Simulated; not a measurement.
## A plane-wave run on La₃S₄

input.yaml

```yaml
crystal:
  lattice:
    - [-4.099142, 4.099142, 4.099142]
    - [4.099142, -4.099142, 4.099142]
    - [4.099142, 4.099142, -4.099142]
  atoms:
    - { symbol: La, position: [0.25, 0.625, 0.375] }
    - { symbol: La, position: [0.375, 0.25, 0.625] }
    - { symbol: La, position: [0.75, 0.875, 0.125] }
    - { symbol: La, position: [0.125, 0.75, 0.875] }
    - { symbol: La, position: [0.625, 0.375, 0.25] }
    - { symbol: La, position: [0.875, 0.125, 0.75] }
    - { symbol: S, position: [0.1478, 0.1478, 0.1478] }
    - { symbol: S, position: [0.8522, 0.5, 0.0] }
    - { symbol: S, position: [0.5, 0.0, 0.3522] }
    - { symbol: S, position: [0.0, 0.8522, 0.5] }
    - { symbol: S, position: [0.3522, 0.5, 0.0] }
    - { symbol: S, position: [0.6478, 0.6478, 0.6478] }
    - { symbol: S, position: [0.0, 0.3522, 0.5] }
    - { symbol: S, position: [0.5, 0.0, 0.8522] }
  symmetry: { tolerance: 0.0003 }
kpoints:
  mp_grid: { grid: [5, 5, 5], shift: [0, 0, 0] }
  band_path:
    path:
      - [0.0, 0.0, 0.0]
      - [0.5, -0.5, 0.5]
      - [0.0, 0.0, 0.5]
      - [0.0, 0.0, 0.0]
      - [0.25, 0.25, 0.25]
      - [0.5, -0.5, 0.5]
    npoints: 10
magnetization:
  spin_polarized: false
scf:
  occupations: { method: cold, width: 0.0405 }
  lower_state_search: "off"
  max_iter: 200
hamiltonian:
  pseudopotentials: { kind: paw }
  xc: r2scan
basis:
  ecutwfc: 500
  fft_grid_basis: typed
output:
  forces: true
  stress: true
  eigenvalues: true
  bader: true
  populations: true
  elf: true
  write_potential: true
  volumetric_format: npy
  dos:
    e_range: [-12, 8]
    de: 0.05
    projected: { site_lists: { La: [La], S: [S] } }
checkpoint:
  read: saved_state
```

The run starts from an earlier solution of this cell. 

Excerpt of what it printed:

```
Free energy (F): -44865.1924 eV
Harris-Foulkes:  -44865.1924 eV  (|F-HF|=3.54e-9)
Internal energy: -44865.1866 eV  (E = F + TS)
E sigma→0 (E₀):  -44865.1904 eV
Entropy (-TS):   -0.0058 eV (-0.416 meV/atom)
Fermi energy:    14.6732 eV
--- Per-component energies (eV) ---
  E_band       = 161.7255
  E_kinetic    = 2081.7746
  E_local      = -1838.6380  (includes V_loc(G=0)·N_el)
  E_nonlocal   = 800.1703
  E_hartree    = 612.1971
  E_xc         = -1562.1731
  E_vxc        = -1764.4342  (∫ρ·V_xc dr)
  E_paw        = -37509.3470  (= ΣΔE_a)
  E_vpaw       = -425.0497  (= ΣTr[D̂ρ^β])
  E_aug_tail   = 0.0000  (compensation charges beyond the density's cutoff)
  E_vtau       = 83.5075  (kinetic-family band-sum trace: ∫τ·v_τ [+ j·A + Jᵃ·Aᵃ] dr)
  E_ewald      = -7448.7033
  E_core_change = -0.4671  (= ΣΔE_core)
  E_smearing   = -0.0058  (= −TS)
--- Forces (eV/Å), atoms counted from 1 ---
  atom   1  La     0.0000     0.0000     0.0000
  atom   2  La     0.0000     0.0000     0.0000
  atom   3  La     0.0000     0.0000     0.0000
  atom   4  La     0.0000     0.0000     0.0000
  atom   5  La     0.0000     0.0000     0.0000
  atom   6  La     0.0000     0.0000     0.0000
  atom   7  S      0.3854     0.3854     0.3854
  atom   8  S      0.3854    -0.3854    -0.3854
  atom   9  S     -0.3854    -0.3854     0.3854
  atom  10  S     -0.3854     0.3854    -0.3854
  atom  11  S      0.3854    -0.3854    -0.3854
  atom  12  S      0.3854     0.3854     0.3854
  atom  13  S     -0.3854     0.3854    -0.3854
  atom  14  S     -0.3854    -0.3854     0.3854
--- Stress (GPa, compression-positive) ---
       24.8989       0.0000       0.0000
        0.0000      24.8989       0.0000
        0.0000       0.0000      24.8989
  P = ⅓ Tr σ = 24.8989 GPa (248.989 kbar)
--- Bader charges: 14 sites ---
  site symbol  charge [e]  shift [e]
     0     La      1.6856     0.0000
     1     La      1.6856     0.0000
     2     La      1.6856     0.0000
     3     La      1.6856     0.0000
     4     La      1.6856     0.0000
     5     La      1.6856     0.0000
     6      S     -1.2641     0.0000
     7      S     -1.2642     0.0000
     8      S     -1.2642     0.0000
     9      S     -1.2642     0.0000
    10      S     -1.2642     0.0000
    11      S     -1.2642     0.0000
    12      S     -1.2642     0.0000
    13      S     -1.2642     0.0000
```

Total energies depend on the potentials used, so only differences within one code and one set of settings carry meaning.

Origin: a known structure type with other elements, at an estimated volume, so it need not be a known compound. Caveats: many states at the Fermi level without spin polarisation, so a magnetic state may lie lower; atoms or cell far from equilibrium; f levels without a U or exact exchange are poorly placed.

The run behind this (14 atoms in its input) needed 2.5 min on one thread (processor not recorded). The program was a development build.
